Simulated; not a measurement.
TiSiB:
```
TiSiB
1.0
    1.65443    -6.63424     0.00000
    1.65443     6.63424     0.00000
    0.00000     0.00000     3.06786
Si B Ti
2 2 2
Direct
  0.70145   0.29855   0.25000
  0.29855   0.70145   0.75000
  0.46874   0.53126   0.75000
  0.53126   0.46874   0.25000
  0.09353   0.90647   0.75000
  0.90647   0.09353   0.25000
```

This is the PBE-relaxed structure.

Task: All from the unnamed program at the PBE level (PAW), unless another level is named. Predict the electronic character.

Result: metallic (no gap).

Task: Predict the density of states at the Fermi level.

Result: 0.40 states/eV per atom (mean over ±0.08 eV).

Task: Predict the formation energy from the elements (no fitted shifts).

Result: -0.67 eV/atom.

Space group Cmcm. The start of the workflow was typed in or built on a structure type; neither database checked (COD, Materials Project) lists it. Its standing as an ambient phase is unchecked. The cell was relaxed with PBE under the symmetry of its start; whether a distortion lowers the energy is not shown. No spin polarisation was allowed. The references are the lowest solids computed at this level, not always the standard phases.

Potentials: the earlier of the program's two PAW sets.
